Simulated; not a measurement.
Sn (bcc (W type), Im-3m) at seven volumes, PBEsol (plane waves, PAW), scaled uniformly. One row is withheld.

| V (Å³/atom) | P (GPa) |
|---|---|
| 23.674 | 6.68 |
| 24.455 | 4.02 |
| 25.235 | 1.82 |
| 26.016 | 0.01 |
| 26.796 | -1.49 |
| 27.577 | ? |
| 28.357 | -3.79 |

Task: Fit the shown pressures and predict the withheld one.

Result: Third-order Birch–Murnaghan: P = (3/2)B₀(x^(7/2) − x^(5/2))[1 + (3/4)(B′ − 4)(x − 1)] with x = (V₀/V)^(2/3). Least squares on the six rows gives V₀ = 26.019 Å³/atom, B₀ = 55.13 GPa, B′ = 5.25. At V = 27.577, x = 0.9620 and P = -2.75 GPa. The run itself gave -2.73 GPa.

The workflow started from a Materials Project entry (that database holds measured and hypothetical structures alike); the Crystallography Open Database copy checked does not list it. It is not the phase usual at ambient conditions (space group No. 141). The cell was relaxed with PBEsol under the symmetry of its start. At this level the phase is mechanically unstable. Spin–orbit coupling is left out wherever it is not named.

Potentials: the earlier of the program's two PAW sets. The files were generated under PBE; for other functionals the program regenerates the frozen cores, and for LDA and PBEsol the local potential too.
